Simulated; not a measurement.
Method: DFT PBE, scalar-relativistic, plane waves, PAW. All cells share a 420 eV cutoff and Γ-centred k meshes spaced at most about 0.3 Å⁻¹ (about 0.25 or finer for metals, 2π included). No spin polarisation in the final relaxations.

All energies are static (0 K, no zero-point motion). All come from trial cells, and lower structures may exist.

**Question.** Order these relaxed structures of TiMo₃ by energy, lowest first, with the energy over the lowest of them.
A.

```
Ti Mo
1.0
     2.59461    0.00000    0.00000
     0.00000    2.59461    0.00000
     0.00000    0.00000   10.10704
Ti Mo
1 3
Direct
  0.50000 0.50000 0.50000
  0.00000 0.50000 0.25101
  0.50000 0.00000 0.74899
  0.50000 0.50000 0.00000
```

B.

```
Ti Mo
1.0
    -2.59947    2.59947    2.59947
     2.59947   -2.59947    2.59947
     2.59947    2.59947   -2.59947
Ti Mo
1 3
Direct
  0.00000 0.00000 0.00000
  0.00000 0.50000 0.50000
  0.50000 0.00000 0.50000
  0.50000 0.50000 0.00000
```

C.

```
Ti Mo
1.0
     2.83898   -8.96004    0.00000
     2.83898    8.96004    0.00000
    -0.93992    0.00000    2.52621
Ti Mo
2 6
Direct
  0.25069 0.74931 0.00000
  0.74931 0.25069 0.00000
  0.87744 0.62638 0.48077
  0.37362 0.12256 0.51923
  0.12256 0.37362 0.51923
  0.62638 0.87744 0.48077
  0.50000 0.50000 0.50000
  0.00000 0.00000 0.00000
```

**Answer.** C (0 meV/atom), A (636 meV/atom), B (864 meV/atom). Forms: C C2/m; A P-4m2; B Im-3m. Counting all near atoms (those within 1.25 times the shortest distance at each site; a plus sign parts nearer from farther groups; a slash parts the counts of unlike sites): C has Ti 8+6, Mo 8/8+4/13; A has Ti 8, Mo 8; B has Ti 6, Mo 6. Even the lowest lies +0.10 eV/atom against the elements.

Cells relaxed within their symmetry can be saddle points. The C2/m cell of TiMo3 came from shaking the P-4m2 one. Some candidate types were left out of the draw beforehand, so a known form may be missing.

Time and hardware: 3 of the runs behind this (PBE cell relaxation; inputs of 4 to 8 atoms) needed 41 s to 16 min of wall time each, on one thread of Arm Neoverse V1. Launch command: `dft run input.yaml --threads 1 --pin off --max-ram 2560MiB --backend cpu --events-out ev --progress --plain --runs-dir out`. The hosts were shared with other jobs. The program was a development build.
